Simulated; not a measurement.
**CaSiBHO₅ — electric field gradients**

The cell is a computed structure from the Materials Project (it need not be an observed phase), taken as it stands.

```yaml
crystal:
  lattice:
    - [4.90242, 0.00000, 0.00000]
    - [0.00000, 7.70311, 0.00000]
    - [-0.03728, 0.00000, 9.71687]
  atoms:
    - { symbol: Ca, position: [0.99073, 0.89698, 0.33709] }
    - { symbol: Ca, position: [0.00927, 0.10302, 0.66291] }
    - { symbol: Ca, position: [0.99073, 0.60302, 0.83709] }
    - { symbol: Ca, position: [0.00927, 0.39698, 0.16291] }
    - { symbol: Si, position: [0.53248, 0.26445, 0.91567] }
    - { symbol: Si, position: [0.53248, 0.23555, 0.41567] }
    - { symbol: Si, position: [0.46752, 0.76445, 0.58433] }
    - { symbol: Si, position: [0.46752, 0.73555, 0.08433] }
    - { symbol: B, position: [0.43251, 0.09076, 0.15962] }
    - { symbol: B, position: [0.56749, 0.90924, 0.84039] }
    - { symbol: B, position: [0.56749, 0.59076, 0.34038] }
    - { symbol: B, position: [0.43251, 0.40924, 0.65961] }
    - { symbol: H, position: [0.19317, 0.95712, 0.92365] }
    - { symbol: H, position: [0.80683, 0.45712, 0.57635] }
    - { symbol: H, position: [0.80683, 0.04288, 0.07635] }
    - { symbol: H, position: [0.19317, 0.54288, 0.42365] }
    - { symbol: O, position: [0.73931, 0.08771, 0.16434] }
    - { symbol: O, position: [0.76169, 0.10084, 0.46278] }
    - { symbol: O, position: [0.66882, 0.70001, 0.45663] }
    - { symbol: O, position: [0.68464, 0.08574, 0.85433] }
    - { symbol: O, position: [0.73931, 0.41229, 0.66434] }
    - { symbol: O, position: [0.67308, 0.66570, 0.21026] }
    - { symbol: O, position: [0.76169, 0.39916, 0.96278] }
    - { symbol: O, position: [0.31536, 0.58574, 0.64567] }
    - { symbol: O, position: [0.26069, 0.91229, 0.83566] }
    - { symbol: O, position: [0.23831, 0.60084, 0.03722] }
    - { symbol: O, position: [0.31536, 0.91426, 0.14567] }
    - { symbol: O, position: [0.32692, 0.16570, 0.28974] }
    - { symbol: O, position: [0.23831, 0.89916, 0.53722] }
    - { symbol: O, position: [0.68464, 0.41426, 0.35433] }
    - { symbol: O, position: [0.33118, 0.20001, 0.04337] }
    - { symbol: O, position: [0.26069, 0.58771, 0.33566] }
    - { symbol: O, position: [0.33118, 0.29999, 0.54337] }
    - { symbol: O, position: [0.66882, 0.79999, 0.95663] }
    - { symbol: O, position: [0.67308, 0.83430, 0.71026] }
    - { symbol: O, position: [0.32692, 0.33430, 0.78974] }
```

Sites (sets of like atoms) are named by element and the number of their first atom in this list.

Computed with an electronic-structure code: DFT, r2SCAN, plane waves and PAW, scalar-relativistic, 500 eV cutoff, Γ-centred 4×3×2 k-points, Fermi–Dirac smearing 0.02 eV.

C_Q = eQV_zz/h, which is 24.18 MHz for Q = 1 b and V_zz = 10²¹ V/m²; η = (V_xx − V_yy)/V_zz. Directions are in the Cartesian axes of the cell vectors above, for the atom listed; none is given where the gradient is under 0.02 or η is above 0.95.

(1) What field gradients does the calculation give at each kind of site?

Results:

(1) 

| site | first atom | first shell | V_zz (10²¹ V/m²) | η | direction of V_zz (x, y, z) |
| --- | --- | --- | --- | --- | --- |
| Ca | 1 | 8 O at 2.29–2.73 Å | -2.06 | 1.00 | – |
| Si | 5 | 4 O at 1.60–1.68 Å | -3.43 | 0.51 | 0.66 0.69 0.30 |
| B | 9 | 4 O at 1.48–1.50 Å | 0.18 | 0.38 | 0.99 -0.10 0.11 |
| H | 13 | 1 O at 0.98 Å; also 2 O at 2.26–2.30 Å | 3.70 | 0.08 | -0.36 0.35 0.87 |
| O17 | 17 | 1 H at 0.98 Å, 1 B at 1.50 Å, angle 109°; also 2 Ca at 2.55–2.73 Å | 12.29 | 0.81 | -0.62 0.30 0.72 |
| O18 | 18 | 1 Si at 1.60 Å, 2 Ca at 2.29 Å | 5.12 | 0.29 | 0.72 -0.62 0.31 |
| O19 | 19 | 1 B at 1.49 Å, 1 Si at 1.66 Å, angle 122°; also 1 Ca at 2.48 Å | 8.68 | 0.63 | -0.08 0.50 0.86 |
| O20 | 20 | 1 B at 1.48 Å, 1 Si at 1.68 Å, angle 128°; also 1 Ca at 2.46 Å | 8.59 | 0.56 | 0.03 0.97 0.22 |
| O22 | 22 | 1 B at 1.48 Å, 1 Si at 1.67 Å, angle 123°; also 2 Ca at 2.67–2.69 Å | 8.49 | 0.61 | 0.07 -0.40 0.91 |

At H V_zz points along its bond to O (within 2°). At O18 V_zz points along its shortest bond, to Si (within 3°).

At this cell the r2SCAN pressure is -5 GPa, so with r2SCAN the cell would shrink if it were relaxed. The entry's cell may itself be off. The largest force is 0.5 eV/Å, so the atoms aren't at the calculated equilibrium and relaxing them would move these values. Where η is near 1 the sign of V_zz means little.

The run took 1.7 min of wall time (97 s of CPU time) and 1.6 GiB at its peak, on 1 thread of Intel Xeon Platinum 8488C (Sapphire Rapids) (x86_64; 48 cores open to the job, memory cap 2.5 GiB, no GPU), a shared host with a load of 0.4 a core.
